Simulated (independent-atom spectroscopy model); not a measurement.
Model calculation of the refractive index n = 1 − δ + i β from Henke atomic scattering factors, independent atoms; the tables cover 30 eV to 30 keV.

The intended calculation: Ca₂TiWO₆, density 5.612 g/cm³, photon energy 1740 eV.

**Question.** This was typed. What does the program do?

```yaml
formula: Ca2TiWO6
density: 5.612   # g/cm3
photon_energy: 1.74   # eV
```

**Answer.** It refuses the input: photon energy outside the tables. The energy was typed in keV where eV is read. The sound input gives δ = 2.727e-04 and β = 3.806e-05.
